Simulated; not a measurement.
# TeAs and its competing phases

Method: DFT PBE, scalar-relativistic, plane waves, PAW. Settings: cutoff 420 eV, Γ-centred meshes spaced at most about 0.3 Å⁻¹, and about 0.25 Å⁻¹ or finer for metals (2π included), Gaussian smearing. No spin polarisation.

The zero of energy is the elements' standard structures at the same level; no fitted shifts are applied.

These are static total energies at zero pressure. No dispersion correction is applied, so the spacing and binding between layers, chains or molecules are poorly described (Te3As2 C2/m). Spin–orbit coupling, which can matter for Te, is left out. The reference forms of As and Te are held partly by dispersion forces, which this level lacks.

The competitors are the elements and 3 reference phases of this chemical system (from databases or known types: Te3As2, TeAs, TeAs2), relaxed at the same level; other known phases may be missing.

The candidate was reached from: random cell.

Space group P4/mmm (No. 123). a = 3.872 Å, b = 3.872 Å, c = 8.113 Å, α = 90.00°, β = 90.00°, γ = 90.00°
| atom | site | symmetry | x | y | z |
| --- | --- | --- | --- | --- | --- |
| Te | 1d | 4/mmm | 0.5000 | 0.5000 | 0.5000 |
| Te | 1a | 4/mmm | 0.0000 | 0.0000 | 0.0000 |
| As | 2h | 4mm | 0.5000 | 0.5000 | 0.8321 |

The lowest competing mixture at this composition:

| phase | space group | source | share of atoms | ΔE_f (eV/atom) |
| --- | --- | --- | --- | --- |
| As | - | element | 0.1667 | -0.0010 |
| Te3As2 | C2/m (No. 12) | COD | 0.8333 | -0.016 |

The lowest database cell of As (-0.0010) lies slightly below the reference, hence the non-zero entry.

Task: What are the hull's energy here, the candidate's formation energy and its margin?

Result: The hull lies at -0.013 eV/atom, the weighted sum of the last column. The candidate has 0.420 eV/atom, which is 0.43 eV/atom above it. The candidate matches no cell in the subsets of the Crystallography Open Database and the Materials Project at hand. The margin is far too high for a likely synthesis.
